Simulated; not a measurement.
A starting guess for GaSiSnN:

```
CELL_PARAMETERS angstrom
      1.84430     1.06480     6.02820
     -1.84430     1.06480     6.02820
      0.00000    -2.12961     6.02820
ATOMIC_POSITIONS crystal
  Ga 0.00000 0.00000 0.00000
  N  0.12500 0.12500 0.12500
  Sn 0.50000 0.50000 0.50000
  Si 0.62503 0.62503 0.62503
```

**Question.** What pressure and largest force component does PBE (plane waves, PAW) find here?

**Answer.** 11.6 GPa and 4.28 eV/Å.

**Question.** Cell and atoms are relaxed under the start's symmetry. What changes?

**Answer.** The volume grows by 10.0 % and the energy changes by -224 meV/atom; space group R3m. Structure at the end of this first relaxation, on a coarse k-mesh:
```
CELL_PARAMETERS angstrom
      1.90529     1.10002     6.21397
     -1.90529     1.10002     6.21397
      0.00000    -2.20004     6.21397
ATOMIC_POSITIONS crystal
  Ga 0.01097 0.01097 0.01097
  N  0.11942 0.11942 0.11942
  Sn 0.48966 0.48966 0.48966
  Si 0.62998 0.62998 0.62998
```

The start of the workflow was typed in or built on a structure type; neither database checked (COD, Materials Project) lists it. Its standing as an ambient phase is unchecked. The PBE relaxation kept the symmetry of its start; its stability against distortions is not shown here. Its formation energy is positive at this level, so the cell may be metastable or incomplete. Spin–orbit coupling is left out wherever it is not named.

Potentials: the earlier of the program's two PAW sets.
